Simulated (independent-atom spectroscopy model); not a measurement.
KNaLaTaO₅: photoelectron survey

Material: KNaLaTaO₅, density 5.364 g/cm³ (from a DFT-relaxed cell). Simulated survey. Each area is atoms × Dirac-Hartree-Slater cross section × dipole angular factor (unpolarised light) × TPP-2M mean free path, with flat transmission and tabulated elemental binding energies, so there are no chemical shifts. The TPP-2M gap parameter is set to 0, which shortens the paths if the solid is an insulator. Listed are full shells bound by more than 14 eV, with kinetic energy above 150 eV and area above 1 % of the strongest (a doublet is listed only if both partners pass the cuts on binding and kinetic energy, and then whole if its stronger partner passes 1 %); Auger lines and the 2s levels of N, O and F are left out, and shallow levels are bands in real solids.

Conditions: photon energy 1486.7 eV, 90° between source and analyser.

| binding energy (eV) | assignment | relative intensity |
| --- | --- | --- |
| 16.8 | La 5p3/2 | 3.5 |
| 18.3 | K 3p | 2.5 |
| 19.3 | La 5p1/2 | 1.7 |
| 21.6 | Ta 4f7/2 | 31.7 |
| 23.5 | Ta 4f5/2 | 25.0 |
| 30.5 | Na 2p | 1.2 |
| 32.7 | Ta 5p3/2 | 5.6 |
| 34.3 | La 5s | 1.8 |
| 34.8 | K 3s | 2.2 |
| 42.2 | Ta 5p1/2 | 2.6 |
| 63.5 | Na 2s | 3.3 |
| 69.7 | Ta 5s | 2.8 |
| 102.5 | La 4d5/2 | 25.7 |
| 105.3 | La 4d3/2 | 17.9 |
| 196.0 | La 4p3/2 | 19.7 |
| 205.8 | La 4p1/2 | 9.4 |
| 226.4 | Ta 4d5/2 | 57.3 |
| 237.9 | Ta 4d3/2 | 39.0 |
| 274.7 | La 4s | 8.1 |
| 294.6 | K 2p3/2 | 15.6 |
| 297.3 | K 2p1/2 | 8.0 |
| 378.6 | K 2s | 14.8 |
| 400.9 | Ta 4p3/2 | 29.3 |
| 463.4 | Ta 4p1/2 | 11.6 |
| 532.0 | O 1s | 83.0 |
| 563.4 | Ta 4s | 9.9 |
| 836.0 | La 3d5/2 | 100.0 |
| 853.0 | La 3d3/2 | 67.5 |
| 1070.8 | Na 1s | 27.3 |
| 1128.0 | La 3p3/2 | 31.0 |
| 1209.0 | La 3p1/2 | 11.8 |
